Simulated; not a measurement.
A: TaN (rock salt), a = b = c = 4.376 Å, α = β = γ = 90.00°
B: YN (rock salt), a = b = c = 4.856 Å, α = β = γ = 90.00°
C: LuIn₃ (Cu3Au type), a = 4.520 Å, b = 4.520 Å, c = 4.520 Å, α = 90.00°, β = 90.00°, γ = 90.00°
D: InAs (zinc blende), a = 6.0869 Å, b = 6.0869 Å, c = 6.0869 Å, α = 90.00°, β = 90.00°, γ = 90.00°

Scan: energy over volume and axial ratio (atoms clamped). One method and one kind of scan serve all of them; meshes and ranges differ. All were relaxed with their symmetry unable to fall. At this level the bands of InAs touch or barely overlap; measurements give the solid a gap. LuIn3 is run without spin polarisation. Spin-orbit coupling is left out. TaN is run without spin polarisation. This is a high-temperature form of TaN. YN is run without spin polarisation.

Question: Order them by shear modulus C′ = (C11 − C12)/2 (fitted) (lowest first) at the level PBEsol (plane waves to 420 eV, PAW, scalar-relativistic).

Answer: D (17 GPa), C (31 GPa), B (132 GPa), A (318 GPa)

(A scan under strain: stresses follow from slopes of the energy per volume, elastic moduli from its curvatures.)
